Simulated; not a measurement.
TlCrTe2 as a host for K

Theory: DFT PBE+D3(BJ), scalar-relativistic, plane waves, PAW.

Plane waves to 420 eV, a k mesh through Γ of 12×12×6 on the computed 4-atom cell and Gaussian smearing (0.10 eV); collinear spin from starting moments 3.42 0 -0.12 -0.12 μB for the host; each changed cell takes a mesh and smearing chosen by its own gap and starts from the host's moments or customary ones, or runs without spin. Cells and atoms are relaxed to the nearest stationary point that keeps the symmetry of their start (forces under 0.02 to 0.04 eV/Å, stress under 0.1 to 0.2 GPa); energies are at zero smearing, without zero-point or thermal terms.

Relaxed host (gap on the mesh 0 eV):

```yaml
crystal:
  lattice:
    - [4.02243, 0.00000, 0.00000]
    - [-2.01122, 3.48353, 0.00000]
    - [0.00000, 0.00000, 7.84543]
  atoms:
    - { symbol: Cr, position: [0.00000, 0.00000, 0.50000] }
    - { symbol: Tl, position: [0.00000, 0.00000, 0.00000] }
    - { symbol: Te, position: [0.66667, 0.33333, 0.68369] }
    - { symbol: Te, position: [0.33333, 0.66667, 0.31631] }
```

Cases: (1) 2 K in a 1×1×1 repeat of the cell, at (0.333 0.667 0.833), (0.667 0.333 0.167) in fractions of that repeat, 2.60 Å from the nearest atom of the relaxed host.

The table gives the energy per K taken from K metal (negative: uptake is favourable), the mean voltage, the swelling and the final surroundings.

| case | formula | energy per K (eV) | mean voltage (V) | ΔV (%) | principal strains (%) | nearest host atoms of the first K | gap (eV) | moment (μB/cell) |
| --- | --- | --- | --- | --- | --- | --- | --- | --- |
| 1 | K2TlCrTe2 | -0.55 | 0.55 | +76.0 | +75.7 +0.1 +0.1 | 6 (TeTl) from 3.41 Å | 0 | 3.0 |

Each ion keeps what symmetry its start has, so a lower place off a symmetric site can be missed, above all for H.

Voltages count 1 electron per K and hold for the ions inside the host, not for its break-up into other phases.

Relaxed structure of case 1:

```cif
data_structure
_symmetry_space_group_name_H-M 'P-3m1'
_symmetry_Int_Tables_number 164
_cell_length_a 4.0266
_cell_length_b 4.0266
_cell_length_c 13.7818
_cell_angle_alpha 90.000
_cell_angle_beta 90.000
_cell_angle_gamma 120.000
_cell_volume 193.51
loop_
_atom_site_label
_atom_site_type_symbol
_atom_site_symmetry_multiplicity
_atom_site_Wyckoff_symbol
_atom_site_fract_x
_atom_site_fract_y
_atom_site_fract_z
_atom_site_occupancy
Cr1 Cr 1 b 0.00000 0.00000 0.50000 1
Tl1 Tl 1 a 0.00000 0.00000 0.00000 1
Te1 Te 2 d 0.66667 0.33333 0.60464 1
K1 K 2 d 0.33333 0.66667 0.78613 1
```

Spin-orbit coupling is left out. The cell holds one magnetic atom, so it can only be ferromagnetic; an antiferromagnetic order may lie lower. An atom lies near a switch of its D3 coefficient C6 between reference coordination numbers, so the dispersion energy changes steeply there and can make or shift the minimum. In K2TlCrTe2 a bond of the host changes by more than 0.6 Å or the volume by a third: the framework has rearranged or swollen or shrunk strongly, and the figure may no longer describe a topotactic step.

Cost: 2 runs of about 4.5 core-minutes in all, on AMD EPYC 7B13 (Zen 3) (shared hosts).